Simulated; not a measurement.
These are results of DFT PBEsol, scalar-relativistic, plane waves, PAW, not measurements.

Plane waves to 420 eV, a k mesh through Γ of 10×10×14 on the computed 3-atom cell and Gaussian smearing (0.10 eV); no spin polarisation.

Structure with the computed forces (eV/Å) in the last three columns:

```xyz
3
Lattice="4.0962 0.0000 -0.0845 -2.0481 3.6399 0.0423 -0.0546 0.0000 2.6828" Properties=species:S:1:pos:R:3:forces:R:3 pbc="T T T" pressure_GPa=4.44
Li   -0.0273    2.4401    1.3414    0.0000   -0.3410    0.0000
Li    2.0208    0.9023    1.2992    0.0000    1.3500    0.0000
Pd    0.0000    0.2975    0.0000    0.0000   -1.0090    0.0000
```

Stress tensor (GPa, compression positive):

```
2.81 0.00 1.11
0.00 8.15 0.00
1.11 0.00 2.37
```

Timing: the PBEsol single point behind this (3 atoms in its input) took 13 s (wall time) on one thread (processor not recorded). The program was a development build.
